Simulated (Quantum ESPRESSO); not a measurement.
K$_{2}$MgH$_{4}$, space group I4/mmm (No. 139):

```xyz
7
Lattice="-2.0045 2.0045 6.7765 2.0045 -2.0045 6.7765 2.0045 2.0045 -6.7765" Properties=species:S:1:pos:R:3 pbc="T T T"
K      0.0000     0.0000     8.7270
K      0.0000     0.0000     4.8259
Mg     0.0000     0.0000     0.0000
H      2.0045     0.0000     0.0000
H      0.0000     2.0045     0.0000
H      0.0000     0.0000    11.5464
H      0.0000     0.0000     2.0065
```
Geometry: a computed entry of the Materials Project; it was not checked against measured cells. It is K2MgH4 in I4/mmm; whether this form has been observed was not checked. Stability against distortions was not tested.

| site | Wyckoff letter | site symmetry |
|---|---|---|
| K | e | 4mm |
| Mg | a | 4/mmm |
| H1 | c | mmm |
| H2 | e | 4mm |

Cores are frozen. Against all-electron runs on small test molecules, this scheme's |Vzz| missed by −3 to +1 % on H. Mg had no test against all-electron runs.

Task: Where does symmetry force the field gradient to vanish or to be axial, and what does a PBE PAW density (pw.x of a modified build of Quantum ESPRESSO, JTH datasets) with the all-electron reconstruction of Petrilli and co-workers give?

Result: 
| site | by symmetry | Vzz (a.u.) | η_Q |
|---|---|---|---|
| K | axial, η = 0 (an axis of order 3 or more) | under 0.02 | – |
| Mg | axial, η = 0 (an axis of order 3 or more) | -0.059 | 0.00 |
| H1 | η is free | 0.050 | 0.03 |
| H2 | axial, η = 0 (an axis of order 3 or more) | 0.025 | 0.00 |
